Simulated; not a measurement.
What DFT gives for TiCl2

```
Ti Cl
1.0
     6.03541    0.00000    0.00000
     0.00000    6.03541    0.00000
     0.00000    0.00000    3.96739
Ti Cl
2 4
Direct
  0.00000 0.00000 0.00000
  0.50000 0.50000 0.50000
  0.30400 0.30400 0.00000
  0.69600 0.69600 0.00000
  0.80400 0.19600 0.50000
  0.19600 0.80400 0.50000
```

The numbers come from plane-wave PAW DFT: PBE, with U_eff = 6.8 eV on Ti d (all-electron-ortho-atomic projectors), spin-orbit coupling, 420 eV, 3×3×5 (shifted by 0.5, 0.5, 0.5 steps) k points, fermi-dirac occupations (width 0.0307 eV). Nothing was relaxed.

The state carries no moments; the state need not be the lowest.

Is the cell too large or too small?

The pressure is 3.0 GPa (compression positive), so with the atoms held at these fractions the cell would first expand.

What is the character of the valence top and the conduction bottom?

Within 0.7 eV of the edges, the states project mainly on Ti d (72 %) and Cl p (27 %) below the gap and on Ti d (84 %) above it.

Which atom feels the largest force, and which way?

The largest is on Cl6 (and as large on other atoms): 0.10 eV/Å, components (0.07, -0.07, 0.00). It makes 0° with the line to a nearest neighbour, Ti2 at 2.59 Å, pointing towards it.

Is there a gap, and of what kind?

The gap is 4.45 eV, indirect (the least direct gap found is 5.04 eV). 

Give the Bader charges.

Bader charges in e: Ti +1.61, Cl -0.81. In the mean Ti gives up most and Cl takes most.

Origin: a known structure type with other elements, at an estimated volume, so it need not be a known compound. Caveats: started without moments under time reversal, so no moment could form; the mesh misses a band edge that the path finds.

Cost: the run behind this (6 atoms in its input) took 66 s on 2 threads (processor not recorded). The program was a development build.
